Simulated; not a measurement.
Input:

Input:
```yaml
crystal:
  lattice:
    - [0.0, 2.4283110391, 2.4283110391]
    - [2.4283110391, 0.0, 2.4283110391]
    - [2.4283110391, 2.4283110391, 0.0]
  atoms:
    - { symbol: Y, position: [0.0, 0.0, 0.0] }
    - { symbol: N, position: [0.5, 0.5, 0.5] }
kpoints:
  mp_grid: { grid: [15, 15, 15] }
basis: { xc_grid: 2 }
hamiltonian:
  xc: pbesol
  pseudopotentials: { kind: paw }
scf:
  occupations: { method: gaussian, width: 0.05 }
relax:
  f_tol: 0.002
  max_steps: 60
  cell: { stress_tol: 0.015 }
output: { eigenvalues: true }
```

Output (shortened):

```
Pseudopotential: Y, paw, valence charge 11
Pseudopotential: N, paw, valence charge 5
Functional definition: PBEsol
Crystal: 2 atoms, lattice volume = 28.638 Å³
Basis set: ecut = 420 eV, 537 PW (Γ), exchange–correlation on 48×48×48 points (8 copies of the dense FFT grid, shifted against one another)
Bands: 12, of which v1, the nominal top of the filled ones, is band 8 counted from 1 (7 counted from 0)
Symmetry: 48 space group operations
Space group: Fm-3m (ITA 225), of the structure as read, at distance tolerance 3.1e-5 Å
k-points: 120 of 3375
SCF iter   1: F=—  HF=-4177.256169 eV  |F-HF|=—  |Δ(HF+E_count)|=         —  Δρ=1.44e-2  dr2=6.94e-2  ethr=1.77e-3  ⟨swp⟩=5.4  Hψ=7494  notcnv=0
preconditioner: auto → none
SCF iter   2: F=—  HF=-4177.242618 eV  |F-HF|=—  |Δ(HF+E_count)|=   1.36e-2  Δρ=3.16e-3  dr2=3.95e-3  ethr=4.34e-4  ⟨swp⟩=2.0  Hψ=2655  notcnv=0
SCF iter   3: F=—  HF=-4177.241864 eV  |F-HF|=—  |Δ(HF+E_count)|=   7.54e-4  Δρ=5.78e-4  dr2=6.42e-5  ethr=2.47e-5  ⟨swp⟩=2.0  Hψ=1732  notcnv=0
SCF iter   4: F=—  HF=-4177.241868 eV  |F-HF|=—  |Δ(HF+E_count)|=   3.80e-6  Δρ=1.04e-4  dr2=1.97e-6  ethr=4.01e-7  ⟨swp⟩=2.3  Hψ=2081  notcnv=0
iter 5 did not close the SCF: its close was put off for the readings that it lacked (scf_convergence_deferred on its scf_iter line)
SCF iter   5: F=-4177.241869 eV  HF=-4177.241869 eV  |F-HF|=1.23e-9  |Δ(HF+E_count)|=   9.59e-7  Δρ=1.15e-5  dr2=3.33e-8  ethr=1.23e-8  ⟨swp⟩=2.8  Hψ=2255  notcnv=0
SCF iter   6: F=-4177.241869 eV  HF=-4177.241869 eV  |F-HF|=1.01e-10  |Δ(HF+E_count)|=   1.15e-8  Δρ=8.89e-7  dr2=1.73e-10  ethr=2.08e-10  ⟨swp⟩=2.1  Hψ=4487  notcnv=0
SCF 1 converged in 6 iterations: F = -4177.241869 eV  dr2 = 1.73e-10
relax step   1: F+E_penalty+E_count = -4177.24186917 eV  Δ(F+E_penalty+E_count) = +0.000e0 eV  max|allowed force component| = 0.0 eV/Å  Δτ_max = 0.0000 Å  P = -0.049 GPa  Ω = 28.638 Å³  (6 SCF iters, dr2 threshold 1.00e-7 eV, accepted)
Crystal: 2 atoms, lattice volume = 28.621 Å³
iter 1 solved again at ethr=9.52e-9 eV; its pass at ethr=3.10e-3 eV (dr2=1.52e-6 eV) is discarded
SCF iter   1: F=—  HF=-4177.241900 eV  |F-HF|=—  |Δ(HF+E_count)|=         —  Δρ=6.53e-5  dr2=1.41e-6  ethr=9.52e-9  ⟨swp⟩=2.0  Hψ=9383  notcnv=0
preconditioner: auto → none
SCF iter   2: F=—  HF=-4177.241901 eV  |F-HF|=—  |Δ(HF+E_count)|=   6.13e-7  Δρ=1.29e-5  dr2=6.46e-8  ethr=8.78e-9  ⟨swp⟩=2.1  Hψ=1740  notcnv=0
iter 3 did not close the SCF: its close was put off for the readings that it lacked (scf_convergence_deferred on its scf_iter line)
SCF iter   3: F=-4177.241901 eV  HF=-4177.241901 eV  |F-HF|=2.15e-10  |Δ(HF+E_count)|=   8.34e-9  Δρ=2.40e-6  dr2=1.33e-9  ethr=4.04e-10  ⟨swp⟩=2.0  Hψ=1754  notcnv=0
iter 4 did not close the SCF: its close was put off for the readings that it lacked (scf_convergence_deferred on its scf_iter line)
SCF iter   4: F=-4177.241901 eV  HF=-4177.241901 eV  |F-HF|=1.82e-12  |Δ(HF+E_count)|=  5.03e-10  Δρ=3.01e-7  dr2=1.09e-11  ethr=8.29e-12  ⟨swp⟩=2.3  Hψ=2117  notcnv=0
iter 5 did not close the SCF: its close was put off for the readings that it lacked (scf_convergence_deferred on its scf_iter line)
SCF iter   5: F=-4177.241901 eV  HF=-4177.241901 eV  |F-HF|=0.00e0  |Δ(HF+E_count)|=  4.55e-12  Δρ=2.91e-8  dr2=9.41e-14  ethr=1.00e-12  ⟨swp⟩=1.0  Hψ=1440  notcnv=0
iter 6 did not close the SCF: its close was put off for the readings that it lacked (scf_convergence_deferred on its scf_iter line)
SCF iter   6: F=-4177.241901 eV  HF=-4177.241901 eV  |F-HF|=9.09e-13  |Δ(HF+E_count)|=  9.09e-13  Δρ=4.31e-9  dr2=6.11e-15  ethr=1.00e-12  ⟨swp⟩=1.0  Hψ=1440  notcnv=0
SCF iter   7: F=-4177.241901 eV  HF=-4177.241901 eV  |F-HF|=0.00e0  |Δ(HF+E_count)|=  1.82e-12  Δρ=1.63e-9  dr2=7.21e-16  ethr=1.00e-12  ⟨swp⟩=1.0  Hψ=3360  notcnv=0
SCF 2 converged in 7 iterations: F = -4177.241901 eV  dr2 = 7.21e-16
relax step   2: F+E_penalty+E_count = -4177.24190091 eV  Δ(F+E_penalty+E_count) = -3.174e-5 eV  max|allowed force component| = 0.0 eV/Å  Δτ_max = 0.0000 Å  P = +0.052 GPa  Ω = 28.621 Å³  energy of the carried Pulay correction = +3.189e-5 eV  (7 SCF iters, dr2 …
Crystal: 2 atoms, lattice volume = 28.630 Å³
iter 1 solved again at ethr=2.57e-9 eV; its pass at ethr=3.10e-3 eV (dr2=4.11e-7 eV) is discarded
SCF iter   1: F=—  HF=-4177.241885 eV  |F-HF|=—  |Δ(HF+E_count)|=         —  Δρ=3.40e-5  dr2=3.80e-7  ethr=2.57e-9  ⟨swp⟩=2.0  Hψ=9368  notcnv=0
preconditioner: auto → none
SCF iter   2: F=—  HF=-4177.241886 eV  |F-HF|=—  |Δ(HF+E_count)|=   8.03e-7  Δρ=6.72e-6  dr2=1.73e-8  ethr=2.37e-9  ⟨swp⟩=2.1  Hψ=1731  notcnv=0
SCF iter   3: F=—  HF=-4177.241886 eV  |F-HF|=—  |Δ(HF+E_count)|=   2.32e-9  Δρ=1.23e-6  dr2=3.44e-10  ethr=1.08e-10  ⟨swp⟩=2.0  Hψ=1745  notcnv=0
SCF iter   4: F=—  HF=-4177.241886 eV  |F-HF|=—  |Δ(HF+E_count)|=  1.28e-10  Δρ=1.51e-7  dr2=2.65e-12  ethr=2.15e-12  ⟨swp⟩=2.4  Hψ=2138  notcnv=0
iter 5 did not close the SCF: its close was put off for the readings that it lacked (scf_convergence_deferred on its scf_iter line)
SCF iter   5: F=-4177.241886 eV  HF=-4177.241886 eV  |F-HF|=0.00e0  |Δ(HF+E_count)|=  2.73e-12  Δρ=1.49e-8  dr2=2.51e-14  ethr=1.00e-12  ⟨swp⟩=1.0  Hψ=1440  notcnv=0
iter 6 did not close the SCF: its close was put off for the readings that it lacked (scf_convergence_deferred on its scf_iter line)
SCF iter   6: F=-4177.241886 eV  HF=-4177.241886 eV  |F-HF|=9.09e-13  |Δ(HF+E_count)|=  9.09e-13  Δρ=2.39e-9  dr2=1.78e-15  ethr=1.00e-12  ⟨swp⟩=1.0  Hψ=1440  notcnv=0
iter 7 did not close the SCF: its close was put off for the readings that it lacked (scf_convergence_deferred on its scf_iter line)
SCF iter   7: F=-4177.241886 eV  HF=-4177.241886 eV  |F-HF|=0.00e0  |Δ(HF+E_count)|=  9.09e-13  Δρ=8.50e-10  dr2=2.01e-16  ethr=1.00e-12  ⟨swp⟩=1.0  Hψ=1440  notcnv=0
iter 8 did not close the SCF: its close was put off for the readings that it lacked (scf_convergence_deferred on its scf_iter line)
SCF iter   8: F=-4177.241886 eV  HF=-4177.241886 eV  |F-HF|=1.82e-12  |Δ(HF+E_count)|=    0.00e0  Δρ=6.02e-11  dr2=1.40e-18  ethr=1.00e-12  ⟨swp⟩=1.0  Hψ=1440  notcnv=0
SCF iter   9: F=-4177.241886 eV  HF=-4177.241886 eV  |F-HF|=0.00e0  |Δ(HF+E_count)|=  9.09e-13  Δρ=3.27e-11  dr2=3.19e-19  ethr=1.00e-12  ⟨swp⟩=1.2  Hψ=3406  notcnv=0
SCF 3 converged in 9 iterations: F = -4177.241886 eV  dr2 = 3.19e-19
relax step   3: F+E_penalty+E_count = -4177.24188589 eV  Δ(F+E_penalty+E_count) = -1.672e-5 eV  max|allowed force component| = 0.0 eV/Å  Δτ_max = 0.0000 Å  P =  0.000 GPa  Ω = 28.630 Å³  energy of the carried Pulay correction = +1.547e-5 eV  (9 SCF iters, accepted)
Crystal: 2 atoms, lattice volume = 28.630 Å³
iter 1 solved again at ethr=4.64e-8 eV; its pass at ethr=3.10e-3 eV (dr2=7.42e-6 eV) is discarded
SCF iter   1: F=—  HF=-4177.241885 eV  |F-HF|=—  |Δ(HF+E_count)|=         —  Δρ=5.57e-7  dr2=9.73e-11  ethr=4.64e-8  ⟨swp⟩=3.1  Hψ=11840  notcnv=0
preconditioner: auto → none
SCF iter   2: F=—  HF=-4177.241886 eV  |F-HF|=—  |Δ(HF+E_count)|=   6.43e-7  Δρ=4.50e-7  dr2=6.14e-11  ethr=1.00e-12  ⟨swp⟩=2.9  Hψ=2888  notcnv=0
SCF iter   3: F=—  HF=-4177.241886 eV  |F-HF|=—  |Δ(HF+E_count)|=  9.09e-12  Δρ=2.41e-7  dr2=1.80e-11  ethr=1.00e-12  ⟨swp⟩=1.0  Hψ=1440  notcnv=0
SCF iter   4: F=—  HF=-4177.241886 eV  |F-HF|=—  |Δ(HF+E_count)|=  3.64e-12  Δρ=1.21e-7  dr2=4.63e-12  ethr=1.00e-12  ⟨swp⟩=1.0  Hψ=1440  notcnv=0
SCF iter   5: F=—  HF=-4177.241886 eV  |F-HF|=—  |Δ(HF+E_count)|=  9.09e-13  Δρ=1.11e-7  dr2=3.87e-12  ethr=1.00e-12  ⟨swp⟩=1.0  Hψ=1440  notcnv=0
SCF iter   6: F=—  HF=-4177.241886 eV  |F-HF|=—  |Δ(HF+E_count)|=    0.00e0  Δρ=1.15e-7  dr2=4.15e-12  ethr=1.00e-12  ⟨swp⟩=1.0  Hψ=1440  notcnv=0
iter 7 did not close the SCF: its close was put off for the readings that it lacked (scf_convergence_deferred on its scf_iter line)
SCF iter   7: F=-4177.241886 eV  HF=-4177.241886 eV  |F-HF|=9.09e-13  |Δ(HF+E_count)|=  9.09e-13  Δρ=1.88e-8  dr2=1.06e-13  ethr=1.00e-12  ⟨swp⟩=1.0  Hψ=1440  notcnv=0
iter 8 did not close the SCF: its close was put off for the readings that it lacked (scf_convergence_deferred on its scf_iter line)
SCF iter   8: F=-4177.241886 eV  HF=-4177.241886 eV  |F-HF|=2.73e-12  |Δ(HF+E_count)|=  9.09e-13  Δρ=3.75e-8  dr2=4.42e-13  ethr=1.00e-12  ⟨swp⟩=1.0  Hψ=1440  notcnv=0  recentre
iter 9 did not close the SCF: its close was put off for the readings that it lacked (scf_convergence_deferred on its scf_iter line)
SCF iter   9: F=-4177.241886 eV  HF=-4177.241886 eV  |F-HF|=9.09e-13  |Δ(HF+E_count)|=  9.09e-13  Δρ=2.64e-8  dr2=2.17e-13  ethr=1.00e-12  ⟨swp⟩=1.0  Hψ=1440  notcnv=0
iter 10 did not close the SCF: its close was put off for the readings that it lacked (scf_convergence_deferred on its scf_iter line)
SCF iter  10: F=-4177.241886 eV  HF=-4177.241886 eV  |F-HF|=1.82e-12  |Δ(HF+E_count)|=    0.00e0  Δρ=1.85e-9  dr2=1.12e-15  ethr=1.00e-12  ⟨swp⟩=1.0  Hψ=1440  notcnv=0
SCF iter  11: F=-4177.241886 eV  HF=-4177.241886 eV  |F-HF|=0.00e0  |Δ(HF+E_count)|=  9.09e-13  Δρ=2.67e-10  dr2=9.61e-18  ethr=1.00e-12  ⟨swp⟩=2.0  Hψ=3810  notcnv=0
SCF 4 converged in 11 iterations: F = -4177.241886 eV  dr2 = 9.61e-18
relax step   4: F+E_penalty+E_count = -4177.24188589 eV  Δ(F+E_penalty+E_count) = +0.000e0 eV  max|allowed force component| = 0.0 eV/Å  Δτ_max = 0.0000 Å  P = -0.001 GPa  Ω = 28.630 Å³  stress off target by 8.34e-4 GPa  SCF on the basis re-selected at this …
basis re-selected at this cell: Δ(F+E_penalty+E_count) = +0.000e0 eV, ΔP = -0.001 GPa vs the last step
the relaxation is at rest under the 48 symmetry operations that the run kept from its start: a minimum is not shown …
SCF converged after 11 iterations
Stability not checked: this state was not tested for a lower state beside it, because too few of the mixer's solves of this state at the end of the SCF gave a …
Free energy (F): -4177.241886 eV
Harris-Foulkes:  -4177.241886 eV  (|F-HF|=0.00e0)
Internal energy: -4177.241860 eV  (E = F + TS)
E sigma→0 (E₀):  -4177.241873 eV
Entropy (-TS):   -0.000026 eV (-0.013 meV/atom)
Fermi energy:    12.144565 eV
--- Per-component energies (eV) ---
  E_band       = -46.430788
  E_kinetic    = 437.398586
  E_local      = -594.464425  (includes V_loc(G=0)·N_el)
  E_nonlocal   = 96.559875
  E_hartree    = 182.328804
  E_xc         = -233.606944
  E_vxc        = -277.327872  (∫ρ·V_xc dr)
  E_paw        = -2895.465449  (= ΣΔE_a)
  E_vpaw       = -73.254655  (= ΣTr[D̂ρ^β])
  E_aug_tail   = 0.000094  (compensation charges beyond the density's cutoff)
  E_ewald      = -1170.169274
  E_core_change = 0.176872  (= ΣΔE_core)
  E_smearing   = -0.000026  (= −TS)
  E_closure    = 0.000000  (closes the sum)
  Σ components = -4177.241886   (vs F -4177.241886, Δ=0.00e0)
  [band-id]    e_kinetic+e_local+e_nonlocal+2·e_hartree+e_vxc+e_vpaw+e_augmentation_tail = -46.430788   (vs E_band -46.430788, Δ=-7.63e-9)
--- Forces (eV/Å), atoms counted from 1 ---
  atom   1  Y      0.00000000     0.00000000     0.00000000
  atom   2  N      0.00000000     0.00000000     0.00000000
  max |Σ_I F_I| component: 0.0 eV/Å
--- Stress (GPa, compression-positive) ---
       -0.000834       0.000000       0.000000
        0.000000      -0.000834       0.000000
        0.000000       0.000000      -0.000834
  P = ⅓ Tr σ = -0.0008 GPa (-0.008 kbar)
--- Band table (eV; the first three rows and the last of 120) ---
  k-point 0: bands = ["-28.4683", "-8.1296", "-8.1296", "-8.1296", "-0.7896", "12.1017", "12.1017", "12.1017", "15.2311", "15.2311", "15.2311", "16.3747"]
  k-point 1: bands = ["-28.4626", "-8.1929", "-8.1335", "-8.1335", "-0.7044", "11.7923", "11.9334", "11.9334", "15.2723", "15.3472", "15.3472", "16.6478"]
  k-point 2: bands = ["-28.4464", "-8.3656", "-8.1447", "-8.1447", "-0.4681", "11.0742", "11.5246", "11.5246", "15.3601", "15.6693", "15.6693", "17.3341"]
  k-point 119: bands = ["-28.2917", "-8.8060", "-8.7842", "-8.5503", "0.1767", "9.8507", "10.5392", "10.5596", "15.8133", "16.4774", "19.6598", "20.1581"]
--- Relaxed structure (3 steps of the walk, 2 accepted, 1 SCFs on fresh bases) ---
  F+E_penalty+E_count = -4177.24188589 eV   max|allowed force component| = 0.0 eV/Å   (the final SCF, on the basis selected at the relaxed cell)
  cell:  # Å, volume = 28.6299 Å³
    - [0.0, 2.4280827057338654, 2.4280827057338654]
    - [2.4280827057338654, 0.0, 2.4280827057338654]
    - [2.4280827057338654, 2.4280827057338654, 0.0]
  atoms:
    - { symbol: Y, position: [-8.077436938665932e-48, 9.580215903999127e-48, 1.221007909333222e-47] }
    - { symbol: N, position: [0.5, 0.5, 0.5] }
```

Cost: very roughly 12 core-seconds on shared cores.

Symmetry was held in the PBEsol relaxation. No spin polarisation was allowed. Scalar-relativistic: spin–orbit coupling is off unless named, which matters more the heavier the elements.

Potentials: the later of the program's two PAW sets.

The program is a plane-wave DFT code.
